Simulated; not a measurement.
A starting guess for PbS:

```yaml
crystal:
  lattice:
    - [0.00000, 3.21947, 3.21947]
    - [3.21947, 0.00000, 3.21947]
    - [3.21947, 3.21947, 0.00000]
  atoms:
    - { symbol: S, position: [0.75000, 0.75000, 0.75000] }
    - { symbol: Pb, position: [0.00000, 0.00000, 0.00000] }
```

Q: What pressure does DFT-PBE with PAW potentials find here?

A: 4.1 GPa.

Q: Cell and atoms are relaxed under the start's symmetry. What changes?

A: The volume grows by 10.0 % and the energy changes by -40 meV/atom; space group F-43m. Structure at the end of this first relaxation, on a coarse k-mesh:
```yaml
crystal:
  lattice:
    - [0.00000, 3.32326, 3.32326]
    - [3.32326, 0.00000, 3.32326]
    - [3.32326, 3.32326, 0.00000]
  atoms:
    - { symbol: S, position: [0.75000, 0.75000, 0.75000] }
    - { symbol: Pb, position: [0.00000, 0.00000, 0.00000] }
```

A made-up cell: these elements were put on the sites of a structure type; neither database checked (COD, Materials Project) lists it. It is not the phase usual at ambient conditions (space group No. 225). The PBE relaxation kept the symmetry of its start; its stability against distortions is not shown here. Spin–orbit coupling is left out wherever it is not named.

Potentials: the later of the program's two PAW sets.
